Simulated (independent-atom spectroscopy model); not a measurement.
X-ray reflectivity of BaTiO₃ / SiC / CaF₂ / Al₂O₃

Model calculation of the specular X-ray reflectivity by Parratt recursion with Névot-Croce roughness and Henke factors; no beam divergence or background; θ is the grazing angle of incidence, not 2θ. Photon energy 17479.3 eV; layers from the top.

```csv
layer,density (g/cm³),thickness (nm),roughness of its top (nm)
BaTiO₃,5.57,14.9,0.93
SiC,2.8,28.4,0.63
CaF₂,3,23,0.98
Al₂O₃,3.95,substrate,0.24
```

| θ (°) | log₁₀ R |
| --- | --- |
| 0.06 | -0.01 |
| 0.07 | -0.01 |
| 0.08 | -0.02 |
| 0.09 | -0.02 |
| 0.1 | -0.02 |
| 0.11 | -0.03 |
| 0.12 | -0.04 |
| 0.13 | -0.05 |
| 0.14 | -0.23 |
| 0.15 | -0.23 |
| 0.16 | -0.49 |
| 0.17 | -0.69 |
| 0.18 | -1.08 |
| 0.19 | -1.69 |
| 0.2 | -1.90 |
| 0.21 | -2.20 |
| 0.22 | -1.65 |
| 0.23 | -1.87 |
| 0.24 | -1.69 |
| 0.25 | -1.70 |
| 0.26 | -2.03 |
| 0.27 | -1.98 |
| 0.28 | -2.19 |
| 0.29 | -2.93 |
| 0.3 | -2.77 |
| 0.31 | -3.32 |
| 0.32 | -3.23 |
| 0.33 | -2.82 |
| 0.34 | -3.07 |
| 0.35 | -2.70 |
| 0.36 | -2.61 |
| 0.37 | -2.95 |
| 0.38 | -2.89 |
| 0.39 | -2.84 |
| 0.4 | -3.33 |
| 0.41 | -3.56 |
| 0.42 | -3.53 |
| 0.43 | -4.90 |
| 0.44 | -3.99 |
| 0.45 | -4.02 |

The reflectivity stays below one half from 0.16° on. Away from its ends the grid shows 9 minima deeper than 0.02 in log₁₀ R, and log₁₀ R is -4.0 at 0.45°. Above the critical angle this step would barely resolve the fastest fringes.
